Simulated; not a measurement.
Question: Each is relaxed and computed with an electronic-structure code at the PBE level (PAW). Which is the only metal?
(A) HfSiO4, I4_1/amd (Hf on 4a, Si on 4b, O on 16h)
(B) SiC, wurtzite
(C) HfO2, P4_2/nmc (Hf on 2a, O on 4d)
(D) HfSi2, fluorite

Answer: D, HfSi2, fluorite. HfSi2: metal; HfO2: gap 4.67 eV (indirect); HfSiO4: gap 5.31 eV (indirect); SiC: gap 2.31 eV (indirect). Constructed cells (a structure type filled with these elements, in neither database checked): HfSi2, fluorite. Not the usual ambient phase: HfO2, P4_2/nmc (Hf on 2a, O on 4d). All cells were relaxed under the symmetry of their starts (and spin orders); stability against distortions was not tested throughout. Rows with no word on spin ran without spin polarisation. Spin–orbit coupling is left out wherever it is not named.

Potentials: the later of the program's two PAW sets.
